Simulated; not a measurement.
CaF2 (rutile, space group No. 136) under volume change, r²SCAN (plane waves, PAW), shape and atoms relaxed at each volume.

| V (Å³/atom) | E − E(relaxed) (meV/atom) | P (GPa) | gap on the k-mesh (eV) |
|---|---|---|---|
| 14.424 | 33.4 | 8.16 | 7.97 |
| 14.899 | 14.0 | 4.99 | 7.84 |
| 15.375 | 3.3 | 2.29 | 7.72 |
| 15.851 | 0.0 | 0.00 | 7.59 |
| 16.326 | 3.0 | -1.94 | 7.48 |
| 16.802 | ___ | ___ | ___ |
| 17.277 | ___ | ___ | ___ |

Q: What belongs in the gaps?

A: 
- 17.277, E − E(relaxed) (meV/atom): 24.0
- 17.277, P (GPa): -4.97
- 17.277, gap on the k-mesh (eV): 7.25
- 16.802, E − E(relaxed) (meV/atom): 11.3
- 16.802, P (GPa): -3.59
- 16.802, gap on the k-mesh (eV): 7.36

Q: What does a third-order Birch–Murnaghan fit give for V₀, B₀ and B′?

A: V₀ = 15.85 Å³/atom, B₀ = 70.0 GPa, B′ = 4.5.

Q: How does the gap respond to pressure near equilibrium?

A: dE_g/d ln V ≈ -4.0 eV, so dE_g/dP = −(dE_g/d ln V)/B₀ ≈ 57 meV/GPa (for the gap sampled on this mesh).

Space group P4_2/mnm (rutile). A made-up cell: these elements were put on the sites of a structure type; neither database checked (COD, Materials Project) lists it. It is not the phase usual at ambient conditions (space group No. 225). Symmetry was held in the r²SCAN relaxation; whether a distortion lowers the energy is not shown.

Potentials: the earlier of the program's two PAW sets. The files were generated under PBE; for other functionals the program regenerates the frozen cores, and for LDA and PBEsol the local potential too.
